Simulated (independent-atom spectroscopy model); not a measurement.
# SbH₄NCl₆: electron backscattering and penetration

Material: SbH₄NCl₆, density 2.437 g/cm³ (from a DFT-relaxed cell). Monte Carlo simulation with 6000 electron tracks, free-atom Dirac elastic cross sections and the Joy-Luo stopping power; no straggling, secondaries or channelling.

Beam tilt 0° from the normal.

```
beam (keV)  backscatter coefficient  mean exit energy / beam energy  depth holding 99 % of tracks (nm)  median deposition depth (nm)  radius holding 90 % of exits (nm)
         3                     0.25                            0.67                                170                            57                                 88
        15                     0.27                            0.67                               2300                           730                               1300
        30                     0.26                            0.67                               7300                          2400                               4100
```

Run: 1.7 s of CPU time on 1 thread of Intel(R) Xeon(R) Processor @ 2.60GHz (shared host), peak memory 0.87 GiB.
